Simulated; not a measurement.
The relaxed structure here is a generated cell of BN: the first start was made by placing the elements on the sites of a structure type, and the end was not matched to a known phase here, so it may be hypothetical. Known forms of BN include space group No. 186, 194, 216.

One stationary structure of BN. Computed with r2SCAN (plane waves to 500 eV, PAW, scalar-relativistic).

```
CELL_PARAMETERS angstrom
      2.48998     0.00000     0.00000
      0.00000     2.48998     0.00000
      0.00000     0.00000     4.29858
ATOMIC_POSITIONS crystal
  B  0.00000 0.50000 0.00000
  B  0.50000 0.00000 0.50000
  N  0.00000 0.00000 0.25000
  N  0.00000 0.00000 0.75000
```

Determine the symmetry and give the standard cell with its independent sites.

Space group P4₂/mmc (No. 131); a = b = 2.490 Å, c = 4.299 Å, α = β = γ = 90.00°

```csv
atom,site,symmetry,x,y,z
B,2c,mmm.,0.0000,0.5000,0.0000
N,2e,-4m2,0.0000,0.0000,0.2500
```

Give the shortest distances between elements (the closest pairs, up to four, under 3.6 Å).

B–N 1.64 Å; N–N 2.15 Å; B–B 2.49 Å.

```json
{
  "volume_per_atom": "6.66 Å³",
  "band_gap": "no gap (metallic)",
  "Density of states at the Fermi level": "about 0.24 states/eV/atom (0.05 eV Fermi–Dirac broadening, 19×19×11 k-mesh)"
}
```

The run was made without spin polarisation, so magnetism was not tested.

The run could not lose the symmetry of its start: the end is stationary, and may be a saddle point rather than a minimum.

All atoms sit on sites fixed by symmetry, so only the cell could relax.
